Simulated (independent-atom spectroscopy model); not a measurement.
## X-ray reflectivity of Be / MoS₂ / CdTe / IrO₂ / GaAs

Model calculation of the specular X-ray reflectivity by Parratt recursion with Névot-Croce roughness and Henke factors; no beam divergence or background; θ is the grazing angle of incidence, not 2θ. Photon energy 8047.8 eV; layers from the top.

```csv
layer,density (g/cm³),thickness (nm),roughness of its top (nm)
Be,1.79,3.37,0.13
MoS₂,4.74,4.85,0.85
CdTe,5.7,7.11,0.82
IrO₂,10.18,2.07,0.69
GaAs,5.32,substrate,0.69
```

```
θ (°)  log₁₀ R
  0.1    -0.01
 0.15    -0.02
  0.2    -0.03
 0.25    -0.06
  0.3    -0.15
 0.35    -0.74
  0.4    -2.47
 0.45    -1.87
  0.5    -1.74
 0.55    -2.02
  0.6    -2.42
 0.65    -2.58
  0.7    -2.60
 0.75    -2.69
  0.8    -2.74
 0.85    -2.73
  0.9    -2.80
 0.95    -3.07
    1    -3.65
 1.05    -3.83
  1.1    -3.34
 1.15    -3.18
  1.2    -3.29
 1.25    -3.68
  1.3    -4.67
 1.35    -4.55
  1.4    -3.98
 1.45    -3.91
  1.5    -4.15
 1.55    -4.84
  1.6    -6.23
 1.65    -4.82
  1.7    -4.61
 1.75    -4.76
  1.8    -5.26
 1.85    -6.06
  1.9    -5.52
 1.95    -5.29
    2    -5.36
 2.05    -5.57
```

The reflectivity stays below one half from 0.35° on. Away from its ends the grid shows 5 minima deeper than 0.02 in log₁₀ R, and log₁₀ R is -5.6 at 2.05°.
